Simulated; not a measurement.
## HfGe2N4 as a free-standing sheet: computed properties

HfGe2N4:
```
CELL_PARAMETERS angstrom
      3.16488     0.00000     0.00000
     -1.58244     2.74087     0.00000
      0.00000     0.00000    41.00000
ATOMIC_POSITIONS crystal
  N  0.33333 0.66667 0.41154
  Ge 0.66667 0.33333 0.42561
  N  0.66667 0.33333 0.47141
  Hf 0.00000 0.00000 0.50000
  N  0.33333 0.66667 0.52859
  Ge 0.33333 0.66667 0.57439
  N  0.66667 0.33333 0.58846
```
The layer is periodic in x and y and isolated along z.

Method: PBE in a plane-wave PAW code. Lattice and atoms are relaxed at this level; other levels are named.

Structure:

In-plane lattice: a = 3.165 Å
Distance between the outermost nuclei: 7.25 Å

Electronic structure:

- Band gap: 1.18 eV (direct)
- Valence-band maximum: at Γ
- Conduction-band minimum: at Γ
- Ionisation potential (Kohn–Sham): 6.34 eV
- Electron affinity (Kohn–Sham): 5.16 eV
- Electron effective mass, in the valley at Γ: 0.20 mₑ
- Hole effective mass, in the valley at Γ: band 1: 0.94 mₑ; band 2: 0.26 mₑ
- Electron effective mass with spin–orbit coupling, in the valley at Γ: 0.20 mₑ
- Hole effective mass with spin–orbit coupling, in the valley at Γ: 0.41 mₑ
- Gap with spin–orbit coupling: 1.14 eV

Space group P-3m1 (MA2Z4 (octahedral core, outer Z over the far inner Z)-type). The layer was typed in or built on a layer type; whether it exists free-standing was not checked. Symmetry was held in the PBE relaxation; its stability against distortions is not shown here. The run is not spin-polarised. Spin–orbit coupling is left out wherever it is not named.

Potentials: the later of the program's two PAW sets.
